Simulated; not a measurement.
With r²SCAN (plane waves, PAW), ZnRh in the CsCl type structure (Pm-3m) relaxes to a = 2.985 Å. Its formation energy from the elements is -42 kJ/mol-atom, with no fitted shifts.

Electronic character: metallic (no gap).

The first step of the workflow began from a Materials Project structure, measured or hypothetical; the Crystallography Open Database copy checked does not list it. With Zn and Rh taken as one species the cell has the higher symmetry Im-3m, so it may be an ordered model of a mixed-site phase. Its standing as an ambient phase is unchecked. The r²SCAN relaxation kept the symmetry of its start; its stability against distortions is not shown here. No spin polarisation was allowed. The references are the lowest solids computed at this level, not always the standard phases. Scalar-relativistic: spin–orbit coupling is off unless named, which matters more the heavier the elements.

Potentials: the later of the program's two PAW sets.
